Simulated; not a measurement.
# AlB2N3: start and end of a relaxation

A trial structure of AlB2N3 was built thus: species swapped into a database cell of Ce2CuGe3 (P-6m2, No. 187), with B on the Ce sites, Al on the Cu sites and N on the Ge sites. The dimensions are guesses.

POSCAR.start

```
Al B N
1.0
     3.32012    0.00000    0.00000
    -1.66006    2.87531    0.00000
     0.00000    0.00000    6.20499
Al B N
1 2 3
Direct
  0.00000 0.00000 0.00000
  0.66667 0.33333 0.24807
  0.66667 0.33333 0.75193
  0.00000 0.00000 0.50000
  0.33333 0.66667 0.00000
  0.33333 0.66667 0.50000
```

These are results of DFT PBE, scalar-relativistic, plane waves, PAW, not measurements. Cutoff 420 eV, Gaussian smearing, Γ-centred meshes. Cell and atoms relax first on a coarse mesh and then on a finer one. In between, the cell is made exact in the group found at 0.06 Å. In metals the finer mesh still leaves noise of several meV/atom or more. The steps can't lower the symmetry of their start.

POSCAR.end

```
Al B N
1.0
     3.27050    0.00000    0.00000
    -1.63525    2.83234    0.00000
     0.00000    0.00000    6.32567
Al B N
1 2 3
Direct
  0.00000 0.00000 0.00000
  0.66667 0.33333 0.36490
  0.66667 0.33333 0.63510
  0.00000 0.00000 0.50000
  0.33333 0.66667 0.00000
  0.33333 0.66667 0.50000
```

The symmetry stays P-6m2 (No. 187). The volume per atom shrinks by 1.1 %, from 9.9 to 9.8 Å³. The shortest distance goes from 1.92 Å (Al–N and N–N) to 1.71 Å (B–B). The energy falls by about 0.36 eV/atom (the start's value is from the coarse mesh).

- Volume per atom: 9.8 Å³
- Density: 2.6 g/cm³
- Formation energy: +1.98 eV/atom
- Gap on the 12×12×6 mesh of the 6-atom cell: 0 eV (a metal)

The zero of energy is the elements' standard structures at the same level (N₂ as a molecule); no fitted shifts are applied. It can't be a ground state, since the elements alone are lower.

The last run used Gaussian smearing of 0.10 eV. Weakly bound directions are ill-defined at this level, which has no dispersion term. A structure relaxed within its symmetry needn't be a true minimum. In all, the 3 runs took 2.5 min on 1 thread of Arm Neoverse N1, on a shared host. Another cell of AlB2N3 relaxed alike, in P1, lies 2.81 eV/atom lower, so this cell isn't the stable form at this level.
